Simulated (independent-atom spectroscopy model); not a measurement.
Model calculation of the angle-resolved photoelectron peak ratio of a uniform film on a substrate, with effective attenuation lengths from TPP-2M inelastic mean free paths (nominal band gaps) corrected for elastic scattering by the single-scattering albedo, Dirac-Hartree-Slater cross sections, magic-angle geometry in the dipole approximation. Angles are from the surface normal. Film In₂O₃ (6.85 g/cm³) on Al₂O₃ (3.95 g/cm³), photon energy 5414.7 eV, peaks In 2p3/2 (film) and Al 1s (substrate).

Attenuation lengths: 2.33 nm for the film peak in the film, 4.82 nm for the substrate peak in the film and 6.94 nm in the substrate.

Q: The model is R = R∞·[1 − exp(−d/(L_f cos θ))]/exp(−d/(L_s cos θ)), with L_f and L_s the lengths of the film and substrate peaks in the film, and R∞ = 1.729 the ratio of the two bulk signals. How thick is the film?

```tsv
emission angle (°)	film/substrate ratio
0	1.51
10	1.53
20	1.61
30	1.75
40	2.00
45	2.18
50	2.43
55	2.77
```

A: d = 2.0 nm. At normal emission 1 − exp(−d/L_f) = 0.576 and exp(−d/L_s) = 0.660, which gives R ≈ 1.51.
